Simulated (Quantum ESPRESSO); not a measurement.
Electric field gradients in H₈IBrN₂ (changed cell)

```yaml
crystal:
  lattice:
    - [6.10814, 0.00000, 0.00000]
    - [0.00000, 6.10814, 0.00000]
    - [0.00000, 0.00000, 4.97321]
  atoms:
    - { symbol: H, position: [0.35847, 0.50000, 0.12705] }
    - { symbol: H, position: [0.00000, 0.85847, 0.12705] }
    - { symbol: H, position: [0.64153, 0.50000, 0.12705] }
    - { symbol: H, position: [0.00000, 0.14153, 0.12705] }
    - { symbol: H, position: [0.86055, 0.00000, 0.88765] }
    - { symbol: H, position: [0.50000, 0.63945, 0.88765] }
    - { symbol: H, position: [0.13945, 0.00000, 0.88765] }
    - { symbol: H, position: [0.50000, 0.36055, 0.88765] }
    - { symbol: Br, position: [0.00000, 0.50000, 0.30892] }
    - { symbol: I, position: [0.50000, 0.00000, 0.61462] }
    - { symbol: N, position: [0.50000, 0.50000, 0.00884] }
    - { symbol: N, position: [0.00000, 0.00000, 0.00884] }
```
The cell was made here from a computed Materials Project entry: one of 2 I replaced by Br, cell and atoms relaxed (PBE without dispersion, pw.x of a modified build of Quantum ESPRESSO, symmetry kept). The parent is H4IN in P4/nmm; whether this form has been observed was not checked. The swapped cell is a model, not a known phase. Stability against distortions was not tested.

Convention: |Vzz| is the largest principal value, η_Q = (Vxx − Vyy)/Vzz, |C_Q| = |eQVzz/h|. Cores are frozen. Against all-electron runs on small test molecules, this scheme's |Vzz| missed by −3 to +1 % on H, −5 % on Br. I had no test against all-electron runs. Spin–orbit coupling is left out, a limit on I. Static lattice: thermal averaging is not included.

Quadrupole moments taken as inputs (sizes, barn, from the tables of PySCF and pymatgen): ²H 0.00286, ⁷⁹Br 0.313, ¹²⁷I 0.696, ¹⁴N 0.0204.

### Question
What do the calculations give at each independent site (field gradients by PBE PAW (JTH datasets; density from pw.x of Quantum ESPRESSO, gradients reconstructed from it by a script), 30 Ha, k-mesh 4×4×5 through Γ)?

### Answer
```csv
site,site symmetry,Vzz (10²¹ V/m²),η_Q,∣C_Q∣ (MHz)
"H1 (atoms 1, 2, 3, 4)",m,2.57,0.01,0.18 (²H)
"H2 (atoms 5, 6, 7, 8)",m,2.65,0.00,0.18 (²H)
Br (atom 9),4mm,-6.48,0.00,49.1 (⁷⁹Br)
I (atom 10),4mm,-1.56,0.00,26.2 (¹²⁷I)
"N (atoms 11, 12)",2mm,under 0.2,–,under 0.096 (¹⁴N)
```
